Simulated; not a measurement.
**K$_{3}$AuO, first-principles data**

K$_{3}$AuO (anti-perovskite, space group No. 221), a = b = c = 5.224 Å, α = β = γ = 90.00°.

Space group Pm-3m (No. 221), anti-perovskite; conventional cell a = 5.224 Å, b = 5.224 Å, c = 5.224 Å, α = 90.00°, β = 90.00°, γ = 90.00°.

Method: r²SCAN in a plane-wave PAW code. Structure relaxed to zero pressure with the same functional. Other levels are named where they apply.

Cell and energy:

```yaml
volume_per_atom: 28.52 Å³
density: 3.85 g/cm³
Formation energy from the elements (no fitted shifts): -0.81 eV/atom
```

Electronic structure:

```yaml
band_gap: 0.72 eV (indirect)
valence_band_maximum: at Γ
conduction_band_minimum: at X (3 equivalent valleys)
smallest_direct_gap_on_the_standard_path: 0.78 eV
electron_effective_mass: 0.25, 0.52, 0.52 mₑ (principal values)
Electron effective mass with spin–orbit coupling: 0.25, 0.52, 0.52 mₑ (principal values)
Hole effective mass, band 1 of 3 at the edge: 9.1 along [100], 9.1 along [110], 2.9 along [111] (mₑ)
Hole effective mass, band 2 of 3 at the edge: 9.1 along [100], 1.8 along [110], 1.8 along [111] (mₑ)
Hole effective mass, band 3 of 3 at the edge: 0.81 along [100], 1.3 along [110], 1.8 along [111] (mₑ)
Hole effective mass with spin–orbit coupling, band 1 of 2 at the edge: 9.1 along [100], 3.5 along [110], 2.4 along [111] (mₑ)
Hole effective mass with spin–orbit coupling, band 2 of 2 at the edge: 1.2 along [100], 1.5 along [110], 1.8 along [111] (mₑ)
HSE06 gap on the r²SCAN cell: 1.45 eV
Gap with spin–orbit coupling: 0.65 eV
Z2 indices of the occupied bands with spin–orbit coupling: 0;(000)
```

Mechanics:

```yaml
Bulk modulus (Birch–Murnaghan fit): 21.8 GPa
Pressure derivative B′: 4.5
Elastic constants (relaxed ions, GPa): C11 = 48.2, C12 = 8.6, C44 = 9.8
mechanical_stability: stable (all eigenvalues of C positive)
hill_bulk_and_shear_moduli: 21.8 and 13.0 GPa
Young's modulus: 32.5 GPa
Poisson's ratio: 0.25
debye_temperature_from_the_elastic_constants: 199 K
```

Charges:

```yaml
bader_charges: K +0.78, Au -0.85, O -1.49 e
```

The workflow started from a Materials Project entry (that database holds measured and hypothetical structures alike); the Crystallography Open Database files this formula in space group No. 221, but the cells were not matched. Whether it is the stable phase at ambient conditions was not checked. The r²SCAN relaxation kept the symmetry of its start; whether a distortion lowers the energy is not shown. The references are the lowest solids computed at this level, not always the standard phases (solids in place of the gases). Scalar-relativistic: spin–orbit coupling is off unless named, which matters more the heavier the elements.

Potentials: the later of the program's two PAW sets.
